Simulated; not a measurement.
Values for one crystal, relaxed and computed with r²SCAN in a plane-wave PAW code; other levels are named.

| Item | Result |
|---|---|
| Volume per atom | 16.66 Å³ |
| Electronic character | metallic (no gap) |
| Density of states at the Fermi level | 0.69 states/eV per atom (mean over ±0.08 eV) |
| Formation energy from the elements (no fitted shifts) | -0.56 eV/atom |

Question: Pick the material that matches.
(A) CeCu2SiGe, I4mm (Ce on 2a, Si on 2a, Cu on 4b, Ge on 2a)
(B) LaNiGe3, I4mm (La on 2a, Ni on 2a, Ge on 4b, Ge on 2a)
(C) CeP, rock salt
(D) Si2Mo, MoSi2 or CaC2 type

Answer: A, CeCu2SiGe, I4mm (Ce on 2a, Si on 2a, Cu on 4b, Ge on 2a)

The workflow started from a Materials Project entry (that database holds measured and hypothetical structures alike); the Crystallography Open Database copy checked does not list it. Its standing as an ambient phase is unchecked. Symmetry was held in the r²SCAN relaxation; its stability against distortions is not shown here. No spin polarisation was allowed. The 4f shell is in the valence. No Hubbard U is applied. The references are the lowest solids computed at this level, not always the standard phases. Scalar-relativistic: spin–orbit coupling is off unless named, which matters more the heavier the elements.

Potentials: the later of the program's two PAW sets.
